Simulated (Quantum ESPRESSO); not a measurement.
Field gradients of BaSrO₂ from the PAW reconstruction of the field gradient on a scalar-relativistic PBE ground state (a modified build of Quantum ESPRESSO, JTH datasets). The input of pw.x:

```
&CONTROL
  calculation = 'scf'
  prefix = 'x'
  pseudo_dir = './pseudo'
  outdir = './out'
  tprnfor = .true.
/
&SYSTEM
  ibrav = 0
  nat = 4
  ntyp = 3
  ecutwfc = 45
  ecutrho = 180
  occupations = 'fixed'
  nbnd = 20
/
&ELECTRONS
  conv_thr = 1e-11
/
ATOMIC_SPECIES
Ba 137.327 Ba.GGA_PBE-JTH.UPF
Sr 87.620 Sr.GGA_PBE-JTH.UPF
O 15.999 O.GGA_PBE-JTH.UPF
CELL_PARAMETERS angstrom
    1.910580079691     1.103073923318     6.256987000000
   -1.910580079691     1.103073923318     6.256987000000
   -0.000000000000    -2.206147846635     6.256987000000
ATOMIC_POSITIONS crystal
Ba     0.000000000000     0.000000000000     0.000000000000
Sr     0.500000000000     0.500000000000     0.500000000000
O      0.755497000000     0.755497000000     0.755497000000
O      0.244503000000     0.244503000000     0.244503000000
K_POINTS automatic
7 7 7 0 0 0
```
The geometry is a computed Materials Project entry, not a measured one. It is BaSrO2 in R-3m; whether this form has been observed was not checked. Stability against distortions was not tested.

Vzz is the sum of three terms, each taken along its main axis: the smooth valence density, the ions (nucleus and frozen core) with the augmentation charges of all other spheres, and the all-electron minus smooth density in the atom's own sphere. The split hangs on the datasets.  Cores are frozen. Ba, Sr had no test against all-electron runs. Spin–orbit coupling is left out, a limit on Ba.

```
site         smooth valence density  ions and other spheres  own sphere  Vzz (a.u.)
-----------  ----------------------  ----------------------  ----------  ----------
Ba (atom 1)                  -0.005                  -0.003         ___         ___
Sr (atom 2)                   0.005                   0.000         ___         ___
```

Q: Fill in the missing entries.

A: 
- Ba (atom 1), own sphere: -0.632
- Ba (atom 1), Vzz (a.u.): -0.640
- Sr (atom 2), own sphere: 0.265
- Sr (atom 2), Vzz (a.u.): 0.270
